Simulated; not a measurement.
AlN:
```
CELL_PARAMETERS angstrom
      0.00000     2.00549     2.00549
      2.00549     0.00000     2.00549
      2.00549     2.00549     0.00000
ATOMIC_POSITIONS crystal
  Al 0.00000 0.00000 0.00000
  N  0.50000 0.50000 0.50000
```

x, y and z are the axes in which the lattice vectors are written.

Give the high-frequency dielectric tensor and the Born effective charge tensors of the independent atoms from DFPT, DFT-LDA with PAW potentials.


ε∞:
```
5.04  0.00  0.00
0.00  5.04  0.00
0.00  0.00  5.04
```
Z* of atom 1 (Al), rows: field, columns: displacement, in e:
```
2.95  0.00  0.00
0.00  2.95  0.00
0.00  0.00  2.95
```
Z* of atom 2 (N), rows: field, columns: displacement, in e:
```
-2.95   0.00   0.00
 0.00  -2.95   0.00
 0.00   0.00  -2.95
```


Space group Fm-3m (rock salt). This is a known high-pressure phase of the composition, computed here at zero pressure and temperature. The cell was relaxed with LDA under the symmetry of its start; phonons on a q-mesh show no instability. The volume moved by -39 % from the start of the relaxation.

Potentials: the later of the program's two PAW sets.
